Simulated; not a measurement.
Te$_{2}$Ru in space group Pnnm (No. 58; Te on 4g, Ru on 2a) at seven volumes, DFT-r²SCAN with PAW potentials, shape and atoms relaxed at each. One row is withheld.

```
V (Å³/atom)  P (GPa)
-----------  -------
21.046             ?
21.740          8.26
22.434          3.76
23.128          0.00
23.822         -3.14
24.515         -5.76
25.209         -7.95
```

Task: Fit the shown pressures and predict the withheld one.

Result: Third-order Birch–Murnaghan: P = (3/2)B₀(x^(7/2) − x^(5/2))[1 + (3/4)(B′ − 4)(x − 1)] with x = (V₀/V)^(2/3). Least squares on the six rows gives V₀ = 23.128 Å³/atom, B₀ = 114.3 GPa, B′ = 4.99. At V = 21.046, x = 1.0649 and P = 13.65 GPa. The run itself gave 13.64 GPa.

The workflow started from a Materials Project entry (that database holds measured and hypothetical structures alike); the Crystallography Open Database files this formula in space group No. 58, but the cells were not matched. Its standing as an ambient phase is unchecked. The cell was relaxed with r²SCAN under the symmetry of its start; its stability against distortions is not shown here. No spin polarisation was allowed. Spin–orbit coupling is left out wherever it is not named.

Potentials: the later of the program's two PAW sets.
